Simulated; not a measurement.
EuGa4:
```
CELL_PARAMETERS angstrom
     -2.18726     2.18726     5.26969
      2.18726    -2.18726     5.26969
      2.18726     2.18726    -5.26969
ATOMIC_POSITIONS crystal
  Eu 0.00000 0.00000 0.00000
  Ga 0.61699 0.61699 0.00000
  Ga 0.38301 0.38301 0.00000
  Ga 0.75000 0.25000 0.50000
  Ga 0.25000 0.75000 0.50000
```
The run started spin-polarised and ended ferromagnetic.

Relaxed with r²SCAN. Special points in fractions of this cell's reciprocal vectors: Γ (0.000, 0.000, 0.000); X (0.000, 0.000, 0.500); P (0.250, 0.250, 0.250); N (0.000, 0.500, 0.000); M (0.500, 0.500, -0.500); S (0.293, 0.707, -0.293); S0 (-0.293, 0.293, 0.293); R (-0.086, 0.086, 0.500); G (0.500, 0.500, -0.086).

Problem. List the band energies nearest the Fermi level at these points for r²SCAN in a plane-wave PAW code.

Solution. In eV from the Fermi level; about four levels below and three above (degenerate sets whole), none deeper than 8.9 eV; points with the same levels are listed once.

```
k                            below           above
---  -----------------------------  --------------
Γ ↑  -0.49 -0.49 -0.48 -0.47 -0.38  0.70 0.70 1.32
X ↑        -0.49 -0.49 -0.47 -0.46  1.35 2.22 2.35
P ↑        -0.49 -0.49 -0.47 -0.47  0.22 2.89 2.89
N ↑        -0.50 -0.47 -0.47 -0.05  0.00 0.07 0.48
M ↑        -0.39 -0.39 -0.36 -0.13  1.20 1.20 2.06
S ↑        -0.48 -0.46 -0.45 -0.06  0.31 0.83 1.71
R ↑        -0.49 -0.48 -0.47 -0.46  1.19 2.13 2.48
Γ ↓        -2.88 -2.82 -2.82 -0.25  0.45 0.45 1.61
X ↓        -6.62 -3.67 -2.63 -2.27  1.39 2.38 2.90
P ↓        -6.73 -3.39 -2.46 -2.46  0.37 3.22 3.22
N ↓        -4.39 -1.74 -0.65 -0.46  0.29 0.77 0.84
M ↓        -3.31 -2.86 -2.86 -0.27  0.22 1.59 1.59
S ↓        -2.65 -2.02 -1.60 -0.18  0.10 1.03 2.19
R ↓        -5.33 -3.88 -2.46 -2.13  1.30 2.34 3.03
```

Space group I4/mmm. The workflow started from a Materials Project entry (that database holds measured and hypothetical structures alike); the Crystallography Open Database files this formula in space group No. 139, but the cells were not matched. Whether it is the stable phase at ambient conditions was not checked. Symmetry was held in the r²SCAN relaxation; whether a distortion lowers the energy is not shown. Magnetic state: ferromagnetic, the only order run, not a proven ground state. The cell computed holds one magnetic atom, so no antiferromagnetic order was within reach. The 4f shell is in the valence, and the state reached may lie above the lowest one. Other orbital occupations within this spin state were not tried. No Hubbard U is applied. Spin–orbit coupling is left out wherever it is not named.

Potentials: the later of the program's two PAW sets.
